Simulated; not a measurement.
LuSi2 in the AlB2-type structure

Computed with an electronic-structure code (plane waves, PAW, 500 eV cutoff): r²SCAN, scalar-relativistic, no spin polarisation, 10×10×10 k-mesh, Gaussian smearing of 0.05 eV; PAW files: the program's generated set soft_2.

```xyz
3
Lattice="4.0529 0.0000 0.0000 -2.0264 3.5099 0.0000 0.0000 0.0000 3.7804" Properties=species:S:1:pos:R:3 pbc="T T T"
Lu    0.0000    0.0000    0.0000
Si    0.0000    2.3399    1.8902
Si    2.0264    1.1700    1.8902
```

The Crystallography Open Database holds a cell of this formula and space group, from which this one stands far in volume, proportions or bonds. The database's entry of this formula in the relaxed cell's space group, P6/mmm, has axes of 3.750 × 3.750 × 4.050 Å and 16.44 Å³/atom (1967), the relaxed one 4.053 × 4.053 × 3.780 Å and 17.93.

The cell above was scaled in volume, and shape and atoms were relaxed at each volume within its symmetry. Energies are counted from the cell above.

```json
{"V (Å³/atom)": "17.21", "ΔE (meV/atom)": "9.1", "P (GPa)": "4.2"}
{"V (Å³/atom)": "17.57", "ΔE (meV/atom)": "2.1", "P (GPa)": "2.0"}
{"V (Å³/atom)": "17.93", "ΔE (meV/atom)": "0.0", "P (GPa)": "0.0"}
{"V (Å³/atom)": "18.28", "ΔE (meV/atom)": "?", "P (GPa)": "?"}
{"V (Å³/atom)": "18.64", "ΔE (meV/atom)": "7.5", "P (GPa)": "-3.2"}
{"V (Å³/atom)": "19.18", "ΔE (meV/atom)": "21.8", "P (GPa)": "-5.3"}
```

Question: Fill in the withheld row.

Answer: ΔE (meV/atom): 1.9, P (GPa): -1.7.

Question: What do the points give for the equilibrium volume, the bulk modulus and its pressure derivative (third-order Birch–Murnaghan)?

Answer: V0 = 17.93 Å³/atom, B0 = 92 GPa, B0′ = 5.2.

B0·V0 = 92.3 GPa × 17.93 Å³ = 10.33 eV/atom sets the scale: near the minimum ΔE ≈ ½ B0 V0 x², with x = V/V0 − 1, and a pressure of 0.9 GPa squeezes the volume by about 1 %. At the ends of the curve: x = −4.0 % predicts 8.4 meV/atom and the run gives 9.1; x = +7.0 % predicts 25.1 meV/atom and the run gives 21.8. The lopsidedness is anharmonic: atoms resist being pushed together more than being pulled apart.

Scalar-relativistic only: spin–orbit splittings of the heavy atoms' levels are missing. The cell is a metal with an odd number of electrons, and spin polarisation wasn't tried.

Wall-clock times with 3 atoms in the input, where recorded: r2SCAN fixed-volume relaxation (5 runs), 39 to 52 s each; r2SCAN single point, 57 s. They ran on 2 threads of Arm Neoverse N1. Launch command: `dft run input.yaml --threads 2 --pin off --max-ram 3072MiB --backend cpu --events-out ev --progress --plain --runs-dir out`. This isn't a like-for-like benchmark. The hosts were shared, so the times are rough. The program was a development build.
